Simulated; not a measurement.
Input:

Input:
```yaml
crystal:
  lattice:
    - [4.4902977697, 4.6871513041, 0.0]
    - [-4.4902977697, 4.6871513041, 0.0]
    - [-0.6037251235, 0.0, 9.2519357381]
  atoms:
    - { symbol: Mg, position: [0.2512543548, 0.6408435934, 0.1961157366] }
    - { symbol: Mg, position: [0.7487456452, 0.3591564066, 0.8038842634] }
    - { symbol: Mg, position: [0.6408435934, 0.2512543548, 0.3038842634] }
    - { symbol: Mg, position: [0.3591564066, 0.7487456452, 0.6961157366] }
    - { symbol: Mg, position: [0.149658082, 0.149658082, 0.25] }
    - { symbol: Mg, position: [0.850341918, 0.850341918, 0.75] }
    - { symbol: Ga, position: [0.7683350942, 0.7683350942, 0.25] }
    - { symbol: Ga, position: [0.2316649058, 0.2316649058, 0.75] }
    - { symbol: Ga, position: [0.5611265774, 0.6942978816, 0.9821965973] }
    - { symbol: Ga, position: [0.4388734226, 0.3057021184, 0.0178034027] }
    - { symbol: Ga, position: [0.6942978816, 0.5611265774, 0.5178034027] }
    - { symbol: Ga, position: [0.3057021184, 0.4388734226, 0.4821965973] }
    - { symbol: Ga, position: [0.4444324219, 0.8890231572, 0.3981136736] }
    - { symbol: Ga, position: [0.5555675781, 0.1109768428, 0.6018863264] }
    - { symbol: Ga, position: [0.8890231572, 0.4444324219, 0.1018863264] }
    - { symbol: Ga, position: [0.1109768428, 0.5555675781, 0.8981136736] }
    - { symbol: Ga, position: [0.0543378489, 0.8088983077, 0.4726327648] }
    - { symbol: Ga, position: [0.9456621511, 0.1911016923, 0.5273672352] }
    - { symbol: Ga, position: [0.8088983077, 0.0543378489, 0.0273672352] }
    - { symbol: Ga, position: [0.1911016923, 0.9456621511, 0.9726327648] }
    - { symbol: Co, position: [0.5163793173, 0.0317615817, 0.8554498131] }
    - { symbol: Co, position: [0.4836206827, 0.9682384183, 0.1445501869] }
    - { symbol: Co, position: [0.0317615817, 0.5163793173, 0.6445501869] }
    - { symbol: Co, position: [0.9682384183, 0.4836206827, 0.3554498131] }
kpoints:
  mp_grid: { grid: [7, 7, 5] }
hamiltonian:
  xc: r2scan
  pseudopotentials: { kind: paw }
scf:
  occupations: { method: gaussian, width: 0.1 }
relax:
  f_tol: 0.01
  max_steps: 60
  cell: { stress_tol: 0.015 }
output: { eigenvalues: true }
```

Output (shortened):

```
Pseudopotential: Mg, paw, valence charge 10
Pseudopotential: Ga, paw, valence charge 13
Pseudopotential: Co, paw, valence charge 17
Functional definition: r2SCAN
Crystal: 24 atoms, lattice volume = 389.446 Å³
Basis set: ecut = 500 eV, 9857 PW (Γ), exchange–correlation on 192×192×288 points (64 copies of the dense FFT grid, shifted against one another)
Bands: 186, of which v1, the nominal top of the filled ones, is band 155 counted from 1 (154 counted from 0)
Symmetry: 4 space group operations
Space group: C2/c (ITA 15), of the structure as read, at distance tolerance 7.3e-5 Å
k-points: 72 of 245
SCF 1 converged in 13 iterations: F = -85153.335933 eV  dr2 = 1.69e-8
relax step   1: F+E_penalty+E_count = -85153.33593332 eV  Δ(F+E_penalty+E_count) = +0.000e0 eV  max|allowed force component| = 1.623e-2 eV/Å  Δτ_max = 0.0000 Å  P = +0.044 GPa  Ω = 389.446 Å³  (13 SCF iters, dr2 threshold 1.00e-7 eV, accepted)
Crystal: 24 atoms, lattice volume = 389.512 Å³
Basis set: ecut = 500 eV, 9853 PW (Γ), exchange–correlation on 192×192×288 points (64 copies of the dense FFT grid, shifted against one another)
SCF 2 converged in 10 iterations: F = -85153.336671 eV  dr2 = 3.62e-9
relax step   2: F+E_penalty+E_count = -85153.33667149 eV  Δ(F+E_penalty+E_count) = -7.382e-4 eV  max|allowed force component| = 1.042e-2 eV/Å  Δτ_max = 0.0070 Å  P = +0.015 GPa  Ω = 389.512 Å³  energy of the carried Pulay correction = -3.123e-5 eV  (10 SCF …
Crystal: 24 atoms, lattice volume = 389.688 Å³
Basis set: ecut = 500 eV, 9861 PW (Γ), exchange–correlation on 192×192×288 points (64 copies of the dense FFT grid, shifted against one another)
SCF 3 converged in 10 iterations: F = -85153.336948 eV  dr2 = 1.30e-9
relax step   3: F+E_penalty+E_count = -85153.33694848 eV  Δ(F+E_penalty+E_count) = -2.770e-4 eV  max|allowed force component| = 5.917e-3 eV/Å  Δτ_max = 0.0123 Å  P = -0.031 GPa  Ω = 389.688 Å³  energy of the carried Pulay correction = -1.137e-4 eV  (10 SCF …
Crystal: 24 atoms, lattice volume = 389.529 Å³
SCF 4 converged in 9 iterations: F = -85153.337067 eV  dr2 = 1.81e-9
relax step   4: F+E_penalty+E_count = -85153.33706725 eV  Δ(F+E_penalty+E_count) = -1.188e-4 eV  max|allowed force component| = 2.358e-3 eV/Å  Δτ_max = 0.0027 Å  P = +0.003 GPa  Ω = 389.529 Å³  energy of the carried Pulay correction = -3.927e-5 eV  (9 SCF …
Crystal: 24 atoms, lattice volume = 389.529 Å³
SCF 5 converged in 7 iterations: F = -85153.337096 eV  dr2 = 1.51e-11
relax step   5: F+E_penalty+E_count = -85153.33709586 eV  Δ(F+E_penalty+E_count) = -2.860e-5 eV  max|allowed force component| = 2.361e-3 eV/Å  Δτ_max = 0.0000 Å  P = +0.003 GPa  Ω = 389.529 Å³  stress off target by 1.16e-2 GPa  SCF on the basis re-selected at …
SCF converged after 7 iterations
Free energy (F): -85153.337096 eV
Harris-Foulkes:  -85153.337096 eV  (|F-HF|=2.91e-11)
Internal energy: -85153.289928 eV  (E = F + TS)
E sigma→0 (E₀):  -85153.313512 eV
Entropy (-TS):   -0.047168 eV (-1.965 meV/atom)
Fermi energy:    10.874061 eV
--- Per-component energies (eV) ---
  E_band       = -3871.716671
  E_kinetic    = 3906.852132
  E_local      = -50603.660541  (includes V_loc(G=0)·N_el)
  E_nonlocal   = 8360.418934
  E_hartree    = 22279.555180
  E_xc         = -1678.563778
  E_vxc        = -2011.895053  (∫ρ·V_xc dr)
  E_paw        = -35905.804791  (= ΣΔE_a)
  E_vpaw       = -8205.302435  (= ΣTr[D̂ρ^β])
  E_aug_tail   = -0.000441  (compensation charges beyond the density's cutoff)
  E_vtau       = 122.759937  (kinetic-family band-sum trace: ∫τ·v_τ [+ j·A + Jᵃ·Aᵃ] dr)
  E_ewald      = -31501.605572
  E_core_change = -10.481052  (= ΣΔE_core)
  E_smearing   = -0.047168  (= −TS)
  E_closure    =  0.000000  (closes the sum)
  Σ components = -85153.337096   (vs F -85153.337096, Δ=0.00e0)
--- Forces (eV/Å), atoms counted from 1 ---
  atom   1  Mg    -0.00205291     0.00170723    -0.00046050
  atom   2  Mg     0.00205291    -0.00170723     0.00046050
  atom   3  Mg     0.00205291     0.00170723     0.00046050
  atom   4  Mg    -0.00205291    -0.00170723    -0.00046050
  atom   5  Mg     0.00000000    -0.00220654     0.00000000
  atom   6  Mg     0.00000000     0.00220654     0.00000000
  atom   7  Ga     0.00000000     0.00171797     0.00000000
  atom   8  Ga     0.00000000    -0.00171797     0.00000000
  atom   9  Ga    -0.00140697     0.00078870     0.00153177
  atom  10  Ga     0.00140697    -0.00078870    -0.00153177
  atom  11  Ga     0.00140697     0.00078870    -0.00153177
  atom  12  Ga    -0.00140697    -0.00078870     0.00153177
  atom  13  Ga     0.00049808     0.00089483    -0.00236138
  atom  14  Ga    -0.00049808    -0.00089483     0.00236138
  atom  15  Ga    -0.00049808     0.00089483     0.00236138
  atom  16  Ga     0.00049808    -0.00089483    -0.00236138
  atom  17  Ga    -0.00131970    -0.00005649     0.00086004
  atom  18  Ga     0.00131970     0.00005649    -0.00086004
  atom  19  Ga     0.00131970    -0.00005649    -0.00086004
  atom  20  Ga    -0.00131970     0.00005649     0.00086004
  atom  21  Co    -0.00117252     0.00093907    -0.00033482
  atom  22  Co     0.00117252    -0.00093907     0.00033482
  atom  23  Co     0.00117252     0.00093907     0.00033482
  atom  24  Co    -0.00117252    -0.00093907    -0.00033482
  max |Σ_I F_I| component: 8.67e-19 eV/Å
--- Stress (GPa, compression-positive) ---
       -0.000102       0.000000       0.007439
        0.000000       0.011615       0.000000
        0.007440       0.000000      -0.002948
  P = ⅓ Tr σ = 0.0029 GPa (0.029 kbar)
--- Band table (eV; the first three rows and the last of 72) ---
  k-point 0: bands = ["-87.1973", "-87.1973", "-87.1942", "-87.1942", "-68.0819", "-68.0819", "-68.0781", "-68.0781", "-68.0780", "-68.0780", "-49.1533", "-49.1532", "-49.1293", "-49.1292", "-49.0542", "-49.0542", "-49.0445", "-49.0445", "-48.9909", …
  k-point 1: bands = ["-87.1973", "-87.1973", "-87.1942", "-87.1942", "-68.0819", "-68.0819", "-68.0781", "-68.0781", "-68.0780", "-68.0780", "-49.1533", "-49.1532", "-49.1293", "-49.1292", "-49.0542", "-49.0542", "-49.0445", "-49.0445", "-48.9908", …
  k-point 2: bands = ["-87.1973", "-87.1973", "-87.1942", "-87.1942", "-68.0819", "-68.0819", "-68.0781", "-68.0781", "-68.0780", "-68.0780", "-49.1533", "-49.1533", "-49.1292", "-49.1292", "-49.0542", "-49.0542", "-49.0445", "-49.0445", "-48.9908", …
  k-point 71: bands = ["-87.1973", "-87.1973", "-87.1942", "-87.1942", "-68.0819", "-68.0819", "-68.0781", "-68.0781", "-68.0780", "-68.0780", "-49.1533", "-49.1533", "-49.1292", "-49.1292", "-49.0542", "-49.0542", "-49.0445", "-49.0445", "-48.9908", …
--- Relaxed structure (4 steps of the walk, 4 accepted, 1 SCFs on fresh bases) ---
  F+E_penalty+E_count = -85153.33709586 eV   max|allowed force component| = 2.361e-3 eV/Å   (the final SCF, on the basis selected at the relaxed cell)
  cell:  # Å, volume = 389.5292 Å³
    - [4.49158529233655, 4.687614335395238, 0.0009075279038707508]
    - [-4.49158529233655, 4.687614335395238, -0.000907527903870751]
    - [-0.6020283362321717, -1.963216446286642e-19, 9.250234462560128]
  atoms:
    - { symbol: Mg, position: [0.25208142961283764, 0.6388667926867001, 0.19578764881321825] }
    - { symbol: Mg, position: [0.7479185703871623, 0.36113320731329995, 0.8042123511867816] }
    - { symbol: Mg, position: [0.6388667926867001, 0.2520814296128376, 0.3042123511867817] }
    - { symbol: Mg, position: [0.36113320731329995, 0.7479185703871623, 0.6957876488132181] }
    - { symbol: Mg, position: [0.1480473085568642, 0.14804730855686427, 0.24999999999999997] }
    - { symbol: Mg, position: [0.8519526914431358, 0.851952691443136, 0.7499999999999998] }
    - { symbol: Ga, position: [0.7685323974043355, 0.7685323974043355, 0.24999999999999997] }
    - { symbol: Ga, position: [0.23146760259566454, 0.2314676025956646, 0.7499999999999998] }
    - { symbol: Ga, position: [0.5625136633124885, 0.6946705007865575, 0.9820512461876247] }
    - { symbol: Ga, position: [0.43748633668751163, 0.3053294992134427, 0.017948753812374936] }
    - { symbol: Ga, position: [0.6946705007865573, 0.5625136633124886, 0.5179487538123748] }
    - { symbol: Ga, position: [0.30532949921344277, 0.4374863366875116, 0.482051246187625] }
    - { symbol: Ga, position: [0.443938784826458, 0.8889693851267442, 0.3981328381186155] }
    - { symbol: Ga, position: [0.5560612151735418, 0.11103061487325575, 0.6018671618813842] }
    - { symbol: Ga, position: [0.8889693851267442, 0.44393878482645793, 0.1018671618813844] }
    - { symbol: Ga, position: [0.11103061487325566, 0.5560612151735418, 0.8981328381186154] }
    - { symbol: Ga, position: [0.05538474998617698, 0.8085553572768092, 0.47265060924432756] }
    - { symbol: Ga, position: [0.944615250013823, 0.191444642723191, 0.5273493907556721] }
    - { symbol: Ga, position: [0.8085553572768092, 0.055384749986176963, 0.027349390755672234] }
    - { symbol: Ga, position: [0.19144464272319106, 0.9446152500138228, 0.9726506092443278] }
    - { symbol: Co, position: [0.516323748588555, 0.03214836547971802, 0.8554878430023073] }
    - { symbol: Co, position: [0.483676251411445, 0.9678516345202821, 0.14451215699769243] }
    - { symbol: Co, position: [0.03214836547971808, 0.516323748588555, 0.6445121569976923] }
    - { symbol: Co, position: [0.967851634520282, 0.4836762514114451, 0.35548784300230746] }
```

Cost: around 50 core-minutes (rough) on shared cores.

The first step of the workflow began from a Materials Project structure, measured or hypothetical; the Crystallography Open Database copy checked does not list it. Whether it is the stable phase at ambient conditions was not checked. Symmetry was held in the r²SCAN relaxation; whether a distortion lowers the energy is not shown. The run is not spin-polarised. Scalar-relativistic: spin–orbit coupling is off unless named, which matters more the heavier the elements.

Potentials: the later of the program's two PAW sets.

The program is a plane-wave DFT code.
